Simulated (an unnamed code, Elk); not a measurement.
Do Elk and the unnamed code agree on ScIr (Pm-3m)?

```xyz
2
Lattice="3.2060 0.0000 0.0000 0.0000 3.2060 0.0000 0.0000 0.0000 3.2060" Properties=species:S:1:pos:R:3 pbc="T T T"
Sc    1.6030    1.6030    1.6030
Ir    0.0000    0.0000    0.0000
```

Cell and positions are as listed in the database, not relaxed. Both programs use LDA, scalar-relativistic bands, a 8×8×8 mesh for the density and a 16×16×16 mesh for the levels. Elk 11.2.3 with local patches: APW+lo, RKmax 7.5, extra and conduction local orbitals on the fine mesh. The unnamed code: LAPW with a basis error target of 1 meV/atom.

Question: How do the interband spectra along x compare, as means of ε₂ over windows of 3 eV (independent particles; Gaussian lines of σ = 0.15 eV in the unnamed code, Lorentzian lines of half width 0.11 eV in Elk)?

Answer: 

```json
{"window (eV)": "3 to 6", "Elk": "14.64", "unnamed code": "15.05", "unnamed code/Elk": "1.03"}
{"window (eV)": "6 to 9", "Elk": "4.65", "unnamed code": "4.52", "unnamed code/Elk": "0.97"}
{"window (eV)": "9 to 12", "Elk": "1.76", "unnamed code": "1.69", "unnamed code/Elk": "0.96"}
{"window (eV)": "12 to 15", "Elk": "1.45", "unnamed code": "1.42", "unnamed code/Elk": "0.98"}
{"window (eV)": "15 to 18", "Elk": "1.74", "unnamed code": "1.74", "unnamed code/Elk": "1.00"}
```

Lorentzian tails move some weight between windows, most of all next to a gap or a strong peak.

Caveats: no spin-orbit coupling on heavy atoms; these sums move with the mesh, by several per cent and more for small sheets; Fermi surface not resolved by the mesh.

Wall time of the runs with 2 atoms in the input: LDA band structure in the unnamed code, 3.2 min on one thread of Arm Neoverse N1. Each time covers all that its run computed. The hosts were shared, so the times are rough. The unnamed code was a development build.
